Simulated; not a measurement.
**Is this Ga2BSb3 stable against decomposition?**

Computed with an electronic-structure code, DFT PBE, scalar-relativistic, plane waves, PAW. Settings: cutoff 420 eV, Γ-centred meshes spaced at most about 0.3 Å⁻¹, and about 0.25 Å⁻¹ or finer for metals (2π included), Gaussian smearing. No spin polarisation.

Energies over the elements count from the elements' standard structures at the same level, with no fitted energy shifts.

Temperature and zero-point effects are left out. Spin–orbit coupling, which can matter for Sb, is left out.

The competitors are the elements and 3 reference phases of this chemical system (from databases or known types: Ga3Sb, GaSb, GaSb3), relaxed at the same level; other known phases may be missing.

The candidate was reached from: random cell.

```
Ga B Sb
1.0
     6.13998    0.00000    0.00000
    -3.06999    5.31738    0.00000
     0.00000    0.00000    5.19668
Ga B Sb
2 1 3
Direct
  0.33333 0.66667 0.00000
  0.66667 0.33333 0.00000
  0.00000 0.00000 0.50000
  0.50000 0.00000 0.50000
  0.00000 0.50000 0.50000
  0.50000 0.50000 0.50000
```

The lowest competing mixture at this composition:

| phase | space group | source | share of atoms | ΔE_f (eV/atom) |
| --- | --- | --- | --- | --- |
| B | - | element | 0.1667 | 0.000 |
| Sb | - | element | 0.1667 | -0.0015 |
| GaSb | F-43m (No. 216) | Materials Project | 0.6667 | -0.166 |

The lowest database cell of Sb (-0.0015) lies slightly below the reference, hence the non-zero entry.

Q: What are the hull's energy here, the candidate's formation energy and its margin?

A: The hull lies at -0.111 eV/atom, the weighted sum of the last column. The candidate has 0.884 eV/atom, which is 0.99 eV/atom above it (1.00 eV/atom from unrounded values). The candidate matches no cell in the subsets of the Crystallography Open Database and the Materials Project at hand. The margin is far too high for a likely synthesis.
